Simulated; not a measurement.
CuRhO$_{2}$ in space group R-3m (No. 166; Cu on 3a, Rh on 3b, O on 6c) is relaxed with PBEsol (plane waves, PAW). What lattice parameters of the conventional cell result?

a = 3.071 Å, c = 16.915 Å.

Give the free coordinates with the occupied sites.

In one choice of origin and axes:

```
atom  site  symmetry       x       y       z
----  ----  --------  ------  ------  ------
Cu      3a       -3m  0.0000  0.0000  0.0000
Rh      3b       -3m  0.0000  0.0000  0.5000
O       6c        3m  0.0000  0.0000  0.1077
```

Is it a metal or does it have a gap at this level?

A gap of 0.66 eV, indirect.

The first step of the workflow began from a Materials Project structure, measured or hypothetical; the Crystallography Open Database files this formula in space group No. 166, but the cells were not matched. Its standing as an ambient phase is unchecked. The cell was relaxed with PBEsol under the symmetry of its start; its stability against distortions is not shown here. The run is not spin-polarised. No Hubbard U is applied. Spin–orbit coupling is left out wherever it is not named.

Potentials: the later of the program's two PAW sets.
